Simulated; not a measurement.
A starting guess for RuPtN₂:

```
CELL_PARAMETERS angstrom
      1.41359     0.81614     5.94490
     -1.41359     0.81614     5.94490
      0.00000    -1.63228     5.94490
ATOMIC_POSITIONS crystal
  Ru 0.50000 0.50000 0.50000
  Pt 0.00000 0.00000 0.00000
  N  0.88776 0.88776 0.88776
  N  0.11224 0.11224 0.11224
```

Spin-polarised; directions of the starting spins, atom by atom: ↑ 0 0 0.

Problem. What pressure and largest force component does DFT-PBEsol with PAW potentials find here?

Solution. 41.4 GPa and 5.14 eV/Å.

Problem. Cell and atoms are relaxed under the start's symmetry. What changes?

Solution. The volume grows by 5.4 % and the energy changes by -334 meV/atom; space group R-3m. Structure at the end of this first relaxation, on a 10×10×10 k-mesh:
```
CELL_PARAMETERS angstrom
      1.39917     0.80781     6.39525
     -1.39917     0.80781     6.39525
      0.00000    -1.61563     6.39525
ATOMIC_POSITIONS crystal
  Ru 0.50000 0.50000 0.50000
  Pt 0.00000 0.00000 0.00000
  N  0.89846 0.89846 0.89846
  N  0.10154 0.10154 0.10154
```

The start of the workflow was typed in or built on a structure type; neither database checked (COD, Materials Project) lists it. Its standing as an ambient phase is unchecked. The cell was relaxed with PBEsol under the symmetry of its start; whether a distortion lowers the energy is not shown. The relaxation began with 2 μB on Ru and ended with only a small moment, 0.18 μB per cell; other magnetic states were not ruled out. Its formation energy is positive at this level, so the cell may be metastable or incomplete. Spin–orbit coupling is left out wherever it is not named.

Potentials: the earlier of the program's two PAW sets. The files were generated under PBE; for other functionals the program regenerates the frozen cores, and for LDA and PBEsol the local potential too.
